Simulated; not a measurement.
## SiP2O7: Quadrupolar parameters

The cell is a COD entry whose atoms were relaxed with PBE, the cell held.

Space group P6_3/m (No. 176); a = 4.7158, c = 11.9170 Å, γ = 120.00°.

| site | Wyckoff | site symmetry | x | y | z |
| --- | --- | --- | --- | --- | --- |
| Si | 2b | -3.. | 0.0000 | 0.0000 | 0.0000 |
| P | 4f | 3.. | 0.6667 | 0.3333 | 0.3808 |
| O7 | 12i | 1 | 0.9450 | 0.2735 | 0.0868 |
| O13 | 2d | -6.. | 0.6667 | 0.3333 | 0.2500 |

One atom of each set is listed.

Level of theory: DFT, r2SCAN, plane waves and PAW (field gradients read without the response of the frozen cores, which leaves them typically 4 to 6 % off), scalar-relativistic, 500 eV cutoff, Γ-centred 6×6×2 k-points, Fermi–Dirac smearing 0.02 eV.

C_Q = eQV_zz/h, which is 24.18 MHz for Q = 1 b and V_zz = 10²¹ V/m²; η = (V_xx − V_yy)/V_zz.

O-17: I = 5/2, Q = -25.58 mb. Nuclear quadrupole moments: year-2017 set (Pyykkö).

| site | atoms | first shell | V_zz (10²¹ V/m²) | η | C_Q (MHz) |
| --- | --- | --- | --- | --- | --- |
| Si | 2 | 6 O at 1.77 Å | 0.23 | 0.00 | – |
| P | 4 | 4 O at 1.52–1.56 Å | 4.33 | 0.00 | – |
| O7 | 12 | 1 P at 1.52 Å, 1 Si at 1.77 Å, angle 137° | 12.68 | 0.31 | -7.84 |
| O13 | 2 | 2 P at 1.56 Å, angle 180° | 16.70 | 0.00 | -10.3 |

An axis of threefold or higher order runs through Si, P and O13, so V_zz lies along it and η is zero. 

Si, P have no stable isotope with a ground-state quadrupole moment in the table, so no C_Q is given.

The largest force is 0.5 eV/Å, so the atoms aren't at the calculated equilibrium and relaxing them would move these values. The database positions were far from equilibrium, so the relaxed structure may not be the compound's real one.

Timing: the run behind this (20 atoms in its input) took 43 s of wall time on one thread of Intel Xeon Platinum 8488C (Sapphire Rapids), with a peak memory of 1.1 GiB. The command was `dft run input.yaml --threads 1 --pin off --max-ram 3072MiB --backend cpu --events-out ev --progress --plain --runs-dir out`. The host was shared with other jobs. The program was a development build.
